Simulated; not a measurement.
CaAlO2F in space group P4/mmm (No. 123; Ca on 1d, Al on 1a, O on 2f, F on 1b) at seven volumes, PBEsol in a plane-wave PAW code, shape and atoms relaxed at each. One row is withheld.

```csv
V (Å³/atom),P (GPa),gap on the k-mesh (eV)
9.293,18.58,3.56
9.600,11.39,3.52
9.906,5.25,3.46
10.212,0.00,3.38
10.519,-4.50,3.27
10.825,-8.35,3.14
11.132,?,?
```

Question: Fit the shown pressures and predict the withheld one.

Answer: Third-order Birch–Murnaghan: P = (3/2)B₀(x^(7/2) − x^(5/2))[1 + (3/4)(B′ − 4)(x − 1)] with x = (V₀/V)^(2/3). Least squares on the six rows gives V₀ = 10.212 Å³/atom, B₀ = 161.8 GPa, B′ = 4.16. At V = 11.132, x = 0.9441 and P = -11.67 GPa. The run itself gave -11.64 GPa.

Question: Do the same for the gap.

Answer: A parabola in y = ln(V/V₀) gives E_g = 3.38 + (-3.2)y + (-14)y² eV; at y = 0.0863 that is 3.00 eV. The run gave 2.99 eV.

The start of the workflow was typed in or built on a structure type; neither database checked (COD, Materials Project) lists it. Whether it is the stable phase at ambient conditions was not checked. The PBEsol relaxation kept the symmetry of its start. At this level the phase is dynamically unstable (imaginary phonons).

Potentials: the earlier of the program's two PAW sets. The files were generated under PBE; for other functionals the program regenerates the frozen cores, and for LDA and PBEsol the local potential too.
